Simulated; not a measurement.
**Question.** HgF$_{2}$ (fluorite, Fm-3m) is relaxed with the unnamed program at the r²SCAN level (PAW). What lattice parameters of the conventional cell result?

**Answer.** a = 5.547 Å.

**Question.** Is it a metal or does it have a gap at this level?

**Answer.** A gap of 1.50 eV, direct.

The workflow started from a Materials Project entry (that database holds measured and hypothetical structures alike); the Crystallography Open Database files this formula in space group No. 225, but the cells were not matched. Whether it is the stable phase at ambient conditions was not checked. The r²SCAN relaxation kept the symmetry of its start; its stability against distortions is not shown here. Spin–orbit coupling is left out wherever it is not named.

Potentials: the later of the program's two PAW sets.
